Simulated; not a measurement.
# ZnCu₂Br₃: a first pass over candidate cells

Level of theory: DFT PBE, scalar-relativistic, plane waves, PAW. Each cell gets a short relaxation within its symmetry: 420 eV, a coarse mesh through Γ, smearing of 0.2 eV, at most 16 steps to 0.08 eV/Å and 0.8 GPa. Magnetic atoms start with parallel moments. Energies are free energies per atom, good to about 0.1 eV/atom between metallic cells, end volumes are rough, and groups of ends are read at 0.1 Å.

The candidates are structure types from databases with the species swapped and random cells on Wyckoff sites, with guessed sizes. Not shown: 1 further candidate, unfinished, in doubt or set aside.

| # | made from | sites | V start (Å³/atom) |
| --- | --- | --- | --- |
| 1 | random sites (P6/mmm) | Zn 1b; Cu 2d; Br 3f | 27.8 |
| 2 | random sites (P6/mmm) | Zn 1b; Cu 2c; Br 2d, 1a | 26.1 |
| 3 | random sites (P6/mmm) | Zn 1a; Cu 2c; Br 2e, 1b | 25.2 |
| 4 | random sites (P4mm) | Zn 1b; Cu 1a, 1a; Br 2c, 1b | 25.9 |
| 5 | random sites (P-6m2) | Zn 1a; Cu 2g; Br 1d, 2i | 25.0 |
| 6 | YbCo3B2 cell (P6/mmm) | Zn 1a; Cu 2c; Br 3g | 22.1 |
| 7 | random sites (P6/mmm) | Zn 1b; Cu 2d; Br 2c, 1a | 26.8 |
| 8 | random sites (P6/mmm) | Zn 1b; Cu 2c; Br 3g | 22.8 |
| 9 | random sites (Pmmm) | Zn 1d; Cu 2t; Br 2q, 1h | 23.3 |
| 10 | Zr3HC2 cell (P-3m1) | Zn 1a; Cu 2d; Br 1b, 2d | 22.2 |
| 11 | TbCo2Ni3 cell (Cmmm) | Zn 2a; Cu 4f; Br 2c, 4i | 25.2 |
| 12 | Sr2Si3Ni cell (P-6m2) | Zn 1e; Cu 2h; Br 1f, 1a, 1b | 27.6 |
| 13 | random sites (P4mm) | Zn 1a; Cu 1a, 1a; Br 2c, 1b | 26.4 |
| 14 | Zr2VNi3 cell (R-3m) | Zn 3a; Cu 6c; Br 9d | 26.8 |
| 15 | Hf2GaSb3 cell (P-4m2) | Zn 1b; Cu 2g; Br 2g, 1a | 21.3 |
| 16 | CsLi2F3 cell (I4/mmm) | Zn 2a; Cu 4e; Br 4d, 2b | 19.3 |
| 17 | random sites (P-62m) | Zn 1b; Cu 2c; Br 3f | 24.4 |
| 18 | random sites (I4/mmm) | Zn 2a; Cu 4c; Br 4e, 2b | 29.1 |
| 19 | Zr2CuSb3 cell (P-4m2) | Zn 1a; Cu 2g; Br 1b, 2g | 23.5 |

Question: Rank the ends, and say which starts fall together.

Answer: The lowest end has space group P-62m (No. 189) and 29.2 Å³/atom; only candidate 17 reaches it. The lowest start before relaxing, candidate 10, ends close behind. 3 other ends lie within 0.1 eV/atom of it, so the top isn't resolved yet.

| # | E start (eV/atom) | E end (eV/atom) | end group | V end (Å³/atom) | finished | same end as |
| --- | --- | --- | --- | --- | --- | --- |
| 17 | 1.39 | 0.00 | P-62m | 29.2 | yes | - |
| 10 | 0.06 | 0.05 | P-3m1 | 21.2 | yes | - |
| 19 | 0.32 | 0.07 | P-4m2 | 25.5 | yes | - |
| 15 | 0.28 | 0.07 | P-4m2 | 24.9 | yes | 19 |
| 16 | 0.42 | 0.09 | I4/mmm | 25.4 | yes | - |
| 5 | 0.24 | 0.11 | P-6m2 | 22.5 | yes | - |
| 2 | 0.50 | 0.13 | P6/mmm | 26.6 | yes | - |
| 9 | 2.80 | 0.14 | Pmmm | 25.5 | yes | - |
| 18 | 0.49 | 0.15 | I4/mmm | 30.3 | yes | - |
| 4 | 0.81 | 0.17 | P4mm | 23.8 | yes | - |
| 14 | 0.98 | 0.17 | R-3m | 23.6 | yes | - |
| 6 | 0.37 | 0.18 | P6/mmm | 24.7 | yes | - |
| 7 | 0.46 | 0.20 | P6/mmm | 31.0 | yes | - |
| 11 | 0.65 | 0.21 | Cmmm | 25.2 | stopped early | - |
| 3 | 4.76 | 0.28 | P6/mmm | 28.3 | yes | - |
| 13 | 0.75 | 0.29 | P4/mmm | 26.3 | yes | - |
| 12 | 1.25 | 0.70 | P-6m2 | 23.7 | yes | - |
| 8 | 3.05 | 0.92 | P6/mmm | 21.0 | stopped early | - |
| 1 | 1.04 | 0.99 | P6/mmm | 30.7 | yes | - |

Energies count from the lowest end; groups are read at 0.1 Å. Cells stopped early, at the step cap or the time limit, are upper bounds. Ends are matched loosely, so a merged end can be a slightly distorted copy, and ends listed apart can be strained forms of one structure.

No dispersion correction is applied, so the spacing and binding between layers, chains or molecules are poorly described (P-4m2), and this can change margins and order among such cells. No Hubbard U is applied to the 3d shell of Cu. The starting moments died out in the four lowest ends; another start or a finer mesh might hold them. The runs shown took about 41 CPU minutes on Arm Neoverse V2, a shared host. Some structure types and database cells were kept out of the candidates from the start, so a known form may be missing.
